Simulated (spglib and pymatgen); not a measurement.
## Ti₂O₃: one structure

A powder of Ti$_{2}$O$_{3}$ is trigonal.

Simulated powder pattern, Mo Kα, λ = 0.71073 Å (kinematic, ideal powder, no thermal factors, no anomalous dispersion; the 18 strongest lines at most, above 1 %, up to 2θ = 45°):

| 2θ (°) | I/Imax (%) |
|---|---|
| 10.96 | 60 |
| 15.03 | 72 |
| 16.00 | 71 |
| 18.33 | 34 |
| 19.43 | 7.1 |
| 22.02 | 31 |
| 24.03 | 100 |
| 25.27 | 8.0 |
| 27.34 | 27 |
| 27.90 | 47 |
| 31.35 | 15 |
| 32.32 | 8.9 |
| 33.29 | 6.6 |
| 35.38 | 7.9 |
| 35.82 | 8.1 |
| 37.14 | 20 |
| 39.05 | 12 |
| 43.21 | 6.5 |

### Question
Index the lines and give the lattice centring and cell parameters.

### Answer
Centring R, a = 5.107 Å, b = 5.107 Å, c = 13.777 Å, α = 90.00°, β = 90.00°, γ = 120.00°. Lines: 10.96° (0 1 -1 2), 15.03° (1 0 -1 4), 16.00° (1 1 -2 0), 18.33° (1 1 -2 3), 19.43° (2 0 -2 2), 22.02° (0 2 -2 4), 24.03° (1 1 -2 6), 25.27° (1 2 -3 2), 27.34° (2 1 -3 4), 27.90° (3 0 -3 0), 31.35° (1 0 -1 10), 32.32° (2 2 -4 0), 33.29° (3 0 -3 6)+(0 3 -3 6), 35.38° (0 2 -2 10), 35.82° (1 3 -4 4), 37.14° (2 2 -4 6), 39.05° (2 1 -3 10), 43.21° (4 1 -5 0). The structure behind the pattern has space group R-3c, hexagonal axes (No. 167); the lines alone need not fix it.

Structure: Materials Project mp-458, relaxed with DFT. (spglib and pymatgen; tolerance 0.01 Å.)
